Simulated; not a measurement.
Computed properties of HfO$_{2}$

HfO₂:
```xyz
3
Lattice="3.2297 0.0000 0.0000 -1.6148 2.7970 0.0000 0.0000 0.0000 4.6778" Properties=species:S:1:pos:R:3 pbc="T T T"
Hf     0.0000     0.0000     0.0000
O      0.0000     1.8646     0.9591
O      1.6148     0.9323     3.7187
```

Space group P-3m1 (No. 164), CdI2 type; conventional cell a = b = 3.230 Å, c = 4.678 Å, α = β = 90.00°, γ = 120.00°.

Method: DFT-r²SCAN+D4 with PAW potentials. Structure relaxed to zero pressure with the same functional. Other levels are named where they apply.

**Cell and energy**

| Quantity | Result |
|---|---|
| Volume per atom | 14.09 Å³ |
| Density | 8.27 g/cm³ |

**Electronic structure**

| Item | Result |
|---|---|
| Band gap | 5.05 eV (indirect) |
| Valence-band maximum | on the K–Γ line, 64 % of the way from K |
| Conduction-band minimum | at K (2 equivalent valleys) |
| Smallest direct gap on the standard path | 5.50 eV |
| Electron effective mass | 1.0, 1.2, 1.2 mₑ (principal values) |
| Electron effective mass with spin–orbit coupling | 1.0, 1.2, 1.2 mₑ (principal values) |
| Weight of the conduction-edge state by species (Voronoi cells) | Hf 67 %, O 33 % |
| Hole effective mass | 1.9, 2.4, 3.2 mₑ (principal values) |
| Hole effective mass with spin–orbit coupling | 1.9, 2.4, 3.2 mₑ (principal values) |
| Weight of the valence-edge state by species (Voronoi cells) | O 97 %, Hf 3 % |
| HSE06 gap on the r²SCAN+D4 cell | 6.23 eV |
| Gap with spin–orbit coupling | 5.05 eV |

**Mechanics**

| Item | Result |
|---|---|
| Elastic constants (relaxed ions, GPa) | C11 = 379, C12 = 85.3, C13 = 6.6, C14 = -5.9, C33 = 26.1, C44 = 2.6 |
| Mechanical stability | stable (all eigenvalues of C positive) |

**Charges**

| Property | Result |
|---|---|
| Bader charges | Hf +2.69, O -1.35 e |

The cell is a constructed one: a structure type filled with these elements; neither database checked (COD, Materials Project) lists it. It is not the phase usual at ambient conditions (monoclinic, space group No. 14). The cell was relaxed with r²SCAN+D4 under the symmetry of its start; whether a distortion lowers the energy is not shown. The run is not spin-polarised. Scalar-relativistic: spin–orbit coupling is off unless named, which matters more the heavier the elements.

Potentials: the earlier of the program's two PAW sets. The files were generated under PBE; for other functionals the program regenerates the frozen cores, and for LDA and PBEsol the local potential too.
